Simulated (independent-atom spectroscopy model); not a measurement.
**Tb₁₁In₉Pd₄: ion backscattering**

Material: Tb₁₁In₉Pd₄, density 9.007 g/cm³ (from a DFT-relaxed cell). Calculated for a thin film: kinematic factor at the mean atomic weight, Rutherford cross section in the laboratory frame with L'Ecuyer screening, area = atoms × cross section. Energy loss, isotope splitting and nuclear resonances are left out, resolution is ideal, and atoms about as light as the ion give no peak.

Input settings:

```yaml
task: "rbs"
elements: ["Tb", "In", "Pd"]
counts: [11, 9, 4]
density: 9.007   # g/cm^3
ion: "He"
ion_energy: 2.0   # MeV
scattering_angle: 150   # deg
```

Conditions: 2 MeV ⁴He ions, scattering angle 150°.

```
energy (keV)  assignment  relative intensity  kinematic factor  cross section (b/sr)
        1738          Pd                18.3            0.8690                  3.12
        1756          In                46.6            0.8780                  3.53
        1821          Tb               100.0            0.9103                  6.20
```
